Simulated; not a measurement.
Al2Ru:
Space group Fddd, origin choice 1 (No. 70); a = 4.7064 Å, b = 7.9791 Å, c = 8.7829 Å, α = 90.00°, β = 90.00°, γ = 90.00°

```csv
atom,site,symmetry,x,y,z
Al,16f,.2.,0.0000,0.1710,0.0000
Ru,8b,222,0.5000,0.5000,0.5000
```
(The calculation used a cell of 6 atoms; values per cell refer to that cell.)

Relaxed at zero pressure with plane-wave PAW r²SCAN.

**Question.** The volume is lowered by 9 % and shape and atoms relax at that volume. What pressure results, and how do the axes share the change?

**Answer.** 21.2 GPa; a -3.0 %, b -3.5 %, c -2.7 %; the energy rises by 75 meV/atom.

**Question.** The gap sampled on the k-mesh is 0.20 eV before. And after?

**Answer.** 0.24 eV.

**Question.** Give the new structure.

**Answer.** 
Space group Fddd, origin choice 1 (No. 70); a = 4.5638 Å, b = 7.6981 Å, c = 8.5430 Å, α = β = γ = 90.00°

```csv
atom,site,symmetry,x,y,z
Al,16f,.2.,0.0000,0.1698,0.0000
Ru,8b,222,0.5000,0.5000,0.5000
```

The phase is kept; no other phase was compared at this pressure.

The workflow started from a Materials Project entry (that database holds measured and hypothetical structures alike); the Crystallography Open Database copy checked does not list it. Its standing as an ambient phase is unchecked. The r²SCAN relaxation kept the symmetry of its start; whether a distortion lowers the energy is not shown. No spin polarisation was allowed. Spin–orbit coupling is left out wherever it is not named.

Potentials: the later of the program's two PAW sets.
